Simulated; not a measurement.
Alloying Au with Ag

All numbers below come from DFT PBEsol, scalar-relativistic, plane waves, PAW. (420 eV cutoff, 8×8×8 k-mesh, Gaussian smearing of 0.10 eV, no spin polarisation)

The relaxed crystal:

```
Au
1.0
    -2.81454    0.00000    4.81156
    -2.81454    0.00000   -4.81156
     2.81454   -5.03543    0.00000
Au
8
Direct
  0.45617 0.20617 0.16234
  0.45617 0.20617 0.66234
  0.95617 0.70617 0.16234
  0.95617 0.70617 0.66234
  0.54383 0.79383 0.83766
  0.54383 0.79383 0.33766
  0.04383 0.29383 0.83766
  0.04383 0.29383 0.33766
```

Ag takes some of the 8 Au sites (atoms counted from 1 in the order above); cell and atoms are relaxed within the symmetry of each ordered start. The mixing energy is per mixed site over the two end members in this structure and cell, which needn't be the stable phases, so a gain doesn't show that the mixture is stable. These are small ordered cells, not random alloys.

Spin–orbit coupling is left out, which can shift energies with elements as heavy as these.

```csv
x(Ag),sites with Ag,ΔH_mix (meV/site),V (Å³/atom),excess V (%),space group
0.000,none,0.0,17.05,0.00,Cmcm (63)
0.125,1,-21.5,16.99,-0.10,Fmm2 (42)
0.250,2 5,-36.1,16.94,-0.15,C2/c (15)
0.500,2 3 6 7,-51.3,16.85,-0.19,P-1 (2)
0.750,1 2 3 5 6 8,-36.7,16.78,-0.10,C2/c (15)
1.000,all,0.0,16.71,0.00,P6_3/mmc (194)
```

Timing: 4 of the runs behind this (PBEsol cell relaxation; inputs of 8 atoms) took 3 to 6.7 min of wall time each, on one thread of AMD EPYC 7R43 (Zen 3). Launch command: `dft run input.yaml --threads 1 --pin off --max-ram 2560MiB --backend cpu --events-out ev --progress --plain --runs-dir out`. The hosts were shared, and the program was a development build.
